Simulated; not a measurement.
Relaxed-ion elastic tensor of HfCo (CsCl type, space group No. 221) in GPa (Voigt order), PBE in a plane-wave PAW code; density 12.41 g/cm³, 15.88 Å³ per atom.

```
 232   106   106   0.0   0.0   0.0
 106   232   106   0.0   0.0   0.0
 106   106   232   0.0   0.0   0.0
 0.0   0.0   0.0  59.1   0.0   0.0
 0.0   0.0   0.0   0.0  59.1   0.0
 0.0   0.0   0.0   0.0   0.0  59.1
```

Task: Is the crystal mechanically stable?

Result: Yes: the smallest eigenvalue of C is 59.1 GPa.

Task: Work out the Voigt, Reuss and Hill averages.

Result: K_V = 148, K_R = 148, K_H = 148; G_V = 60.5, G_R = 60.5, G_H = 60.5 GPa.

Task: Give Young's modulus, Poisson's ratio, Pugh's ratio and the universal anisotropy index.

Result: E = 9KG/(3K + G) = 160 GPa; ν = 0.32; K/G = 2.45 (ductile by the Pugh limit of 1.75); A_U = 5G_V/G_R + K_V/K_R − 6 = 0.00.

Task: Estimate the sound speeds and the Debye temperature.

Result: v_l = √((K + 4G/3)/ρ) = 4290 m/s, v_t = √(G/ρ) = 2210 m/s, mean 2470 m/s; Θ = (h/k)(3n/4πV)^(1/3) v_m = 293 K.

Space group Pm-3m (CsCl type). The workflow started from a Materials Project entry (that database holds measured and hypothetical structures alike); the Crystallography Open Database files this formula in space group No. 221, but the cells were not matched. Its standing as an ambient phase is unchecked. The cell was relaxed with PBE under the symmetry of its start; its stability against distortions is not shown here. Magnetic state: ferromagnetic, chosen from 4 collinear starts compared on coarse meshes (ties went to the first, and starts can fall back to one state), not a proven ground state. As this level gives no gap, shear constants depend on the k-mesh and smearing (Fermi–Dirac, 0.1 eV here). Spin–orbit coupling is left out wherever it is not named.

Potentials: the later of the program's two PAW sets.
